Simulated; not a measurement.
## LiBi2 and its competing phases

Level of theory: DFT PBE, scalar-relativistic, plane waves, PAW. Settings: cutoff 420 eV, Γ-centred meshes spaced at most about 0.3 Å⁻¹, and about 0.25 Å⁻¹ or finer for metals (2π included), Gaussian smearing. No spin polarisation.

Energies over the elements count from the elements' standard structures at the same level, with no fitted energy shifts.

These are static total energies at zero pressure. Spin–orbit coupling, which can matter for Bi, is left out.

The competitors are the elements and 2 reference phases of this chemical system (from databases or known types: Li3Bi, LiBi), relaxed at the same level; other known phases may be missing.

The candidate was reached from: close-packed layers stacked ABCBCB.

```
Li Bi
1.0
     3.43445    0.00000    0.00000
    -1.71723    2.97432    0.00000
     0.00000    0.00000   16.11107
Li Bi
2 4
Direct
  0.00000 0.00000 0.00000
  0.33333 0.66667 0.50000
  0.33333 0.66667 0.14601
  0.66667 0.33333 0.35347
  0.66667 0.33333 0.64653
  0.33333 0.66667 0.85399
```

Problem. Where does it stand against these competitors?

Solution. Not stable. Its formation energy is -0.104 eV/atom. The lowest competing mixture at this composition is this:

```csv
phase,space group,source,share of atoms,ΔE_f (eV/atom)
Bi,-,element,0.3333,0.000
LiBi,P4/mmm (No. 123),Materials Project,0.6667,-0.384
```

The mixture lies at -0.256 eV/atom, and the candidate lies 152 meV/atom above it. The candidate matches no cell in the subsets of the Crystallography Open Database and the Materials Project at hand. It is metastable at best. Whether it is a true minimum wasn't tested by phonons.
